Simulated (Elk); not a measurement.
## Polar Kerr spectrum of RbGdS₂ (R-3m)

```
CELL_PARAMETERS angstrom
2.05500 1.18645 7.63333
-2.05500 1.18645 7.63333
0.00000 -2.37291 7.63333
ATOMIC_POSITIONS crystal
Rb 0.00000 0.00000 0.00000
Gd 0.50000 0.50000 0.50000
S 0.23200 0.23200 0.23200
S 0.76800 0.76800 0.76800
```

Geometry: a measured structure from COD; nothing is relaxed.

Settings: LDA, 7×7×7 k mesh, Fermi–Dirac smearing of 0.1 eV. Elk is version 11.2.3 with local patches, all-electron APW+lo. Site moments are integrated in spheres about the atoms. Seed fields start moments on Gd2↑.

Spin–orbit coupling is on, with moments along z. The ground state is converged again, to looser thresholds, on a 11×11×11 mesh, where the moments are read and the optical conductivity of independent particles is summed with a Lorentzian width of 0.2 eV and a Drude term of the same width. θ + iε = −σxy/(σxx √(1 + 4πiσxx/ω)) for light along z, polarised along x, and the spin magnetisation along +z, which has the majority spins' angular momentum along −z.

Site moments (μB): Rb1 0.00, Gd2 6.86, S3 0.00, S4 0.00. Cell moment 6.95 μB. Orbital moments in the spheres (μB, signed like the spin moments): Rb1 0.000, Gd2 +0.072, S3 +0.003, S4 +0.003.

**Question.** Where is the Kerr rotation largest under 7 eV, and what does the spectrum look like?

**Answer.** -0.78° at 2.0 eV.
```tsv
ħω (eV)	rotation θ (°)	ellipticity ε (°)	Re σxx (10¹⁵ s⁻¹)	ω Im σxy (10³⁰ s⁻²)
0.50	-0.080	-0.061	0.15	0.000
0.80	-0.051	+0.016	0.15	-0.001
1.10	-0.063	+0.096	0.17	-0.005
1.40	-0.139	+0.217	0.21	-0.020
1.70	-0.451	+0.302	0.32	-0.090
2.00	-0.785	-0.116	0.56	-0.164
2.29	-0.579	-0.580	0.80	-0.058
2.59	-0.225	-0.675	1.16	+0.135
2.89	+0.103	-0.837	1.68	+0.468
3.19	+0.642	-0.459	2.24	+0.458
3.49	+0.593	+0.005	2.31	+0.070
3.79	-0.046	+0.260	2.22	-0.177
4.09	+0.067	-0.290	2.23	+0.210
4.39	+0.347	-0.015	2.28	+0.060
4.69	+0.375	+0.188	2.29	-0.087
4.99	+0.003	+0.314	2.45	-0.302
5.29	-0.044	+0.060	2.91	-0.090
5.59	+0.060	+0.152	3.55	-0.233
5.89	+0.099	+0.207	4.36	-0.432
6.19	-0.137	+0.340	4.97	-0.667
6.49	-0.367	+0.225	5.47	-0.036
6.78	-0.294	-0.019	5.58	+0.586
```

Elk makes no search for lower states. An unnamed-code run of the same cell ends with similar spin moments, but no second code checked the orbital moments or the optical spectrum, which moves with the basis, the empty states and the mesh. Without U a semilocal functional puts the f levels too near the Fermi level, which can change moments and the order of magnetic states; site and cell moments are spin moments. With open f shells a run can end in a state that isn't the lowest. Elk adds the coupling by second variation, which makes splittings of heavy p states low. None of this fixes the real material's magnetic order: only patterns that fit the cell were computed, without spin fluctuations and on one mesh and smearing, with a functional that can overstate moments.

The Elk run behind this (4 atoms in its input, 3 SCF iterations) took 19 min of wall time on 2 threads of Arm Neoverse N1. The command was `OMP_NUM_THREADS=2 elk`. The host was shared with other jobs.
